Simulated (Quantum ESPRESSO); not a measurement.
Field gradients of TePb from PBE PAW (JTH datasets; density from pw.x of a modified build of Quantum ESPRESSO, gradients reconstructed from it by a script), 20 Ha, k-mesh 6×6×6 through Γ:

```
PbTe
1.0
    0.00000     3.28725     3.23819
    3.28725     0.00000     3.23819
    3.28725     3.28725     0.00000
Te Pb
1 1
Direct
  0.00000   0.00000   0.00000
  0.50000   0.50000   0.50000
```
The cell was made here from a computed Materials Project entry: strained by -1 % along the cube axis and by +0.5 % across it, atoms relaxed (PBE without dispersion, pw.x of Quantum ESPRESSO, symmetry kept). The parent is TePb in Fm-3m. Stability against distortions was not tested.

Vzz is the sum of three terms, each taken along its main axis: the smooth valence density, the ions (nucleus and frozen core) with the augmentation charges of all other spheres, and the all-electron minus smooth density in the atom's own sphere. The split hangs on the datasets.  Cores are frozen. Te, Pb had no test against all-electron runs. Spin–orbit coupling is left out, a limit on Te, Pb.

| site | smooth valence density | ions and other spheres | own sphere | Vzz (a.u.) |
|---|---|---|---|---|
| Te (atom 1) | -0.005 | 0.005 | ___ | ___ |
| Pb (atom 2) | -0.006 | 0.005 | ___ | ___ |

What belongs in the gaps?


- Te (atom 1), own sphere: -0.052
- Te (atom 1), Vzz (a.u.): -0.052
- Pb (atom 2), own sphere: -0.483
- Pb (atom 2), Vzz (a.u.): -0.484
